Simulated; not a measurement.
## How far is this Zn2SnO from the hull?

All numbers below come from an electronic-structure code, DFT PBE, scalar-relativistic, plane waves, PAW. Settings: cutoff 420 eV, Γ-centred meshes spaced at most about 0.3 Å⁻¹, and about 0.25 Å⁻¹ or finer for metals (2π included), Gaussian smearing. No spin polarisation.

The zero of energy is the elements' standard structures at the same level (O₂ as a molecule); no fitted shifts are applied. The references include grey tin.

All energies are static (0 K, no zero-point motion).

The competitors are the elements and 14 reference phases of this chemical system (from databases or known types, among them Sn2O, Sn3O, Sn3O4, SnO, SnO2, Zn2Sn, Zn2SnO4, Zn3Sn), relaxed at the same level; other known phases may be missing.

The candidate was reached from: HoNiSb2 type (P4/nmm).

```cif
data_structure
_symmetry_space_group_name_H-M 'P 1'
_symmetry_Int_Tables_number 1
_cell_length_a 4.9102
_cell_length_b 4.9102
_cell_length_c 5.7403
_cell_angle_alpha 90.000
_cell_angle_beta 90.000
_cell_angle_gamma 90.000
_cell_volume 138.40
loop_
_atom_site_label
_atom_site_type_symbol
_atom_site_fract_x
_atom_site_fract_y
_atom_site_fract_z
_atom_site_occupancy
Zn1 Zn 0.50000 0.50000 0.00000 1
Zn2 Zn 0.00000 0.00000 0.00000 1
Zn3 Zn 0.00000 0.50000 0.12957 1
Zn4 Zn 0.50000 0.00000 0.87043 1
Sn1 Sn 0.50000 0.50000 0.50000 1
Sn2 Sn 0.00000 0.00000 0.50000 1
O1 O 0.00000 0.50000 0.48588 1
O2 O 0.50000 0.00000 0.51412 1
```

Q: Is it stable, and against what?

A: Not stable. Its formation energy is -0.347 eV/atom. The lowest competing mixture at this composition is this:

```json
{"phase": "Zn", "space group": "-", "source": "element", "share of atoms": "0.2500", "ΔE_f (eV/atom)": "-0.0039"}
{"phase": "Sn", "space group": "-", "source": "element", "share of atoms": "0.2500", "ΔE_f (eV/atom)": "0.000"}
{"phase": "ZnO", "space group": "P6_3mc (No. 186)", "source": "COD", "share of atoms": "0.5000", "ΔE_f (eV/atom)": "-1.424"}
```

The lowest database cell of Zn (-0.0039) lies slightly below the reference, hence the non-zero entry.

The mixture lies at -0.713 eV/atom, and the candidate lies 0.37 eV/atom above it. The candidate matches no cell in the subsets of the Crystallography Open Database and the Materials Project at hand. A phase this far over the hull is unlikely to be made.
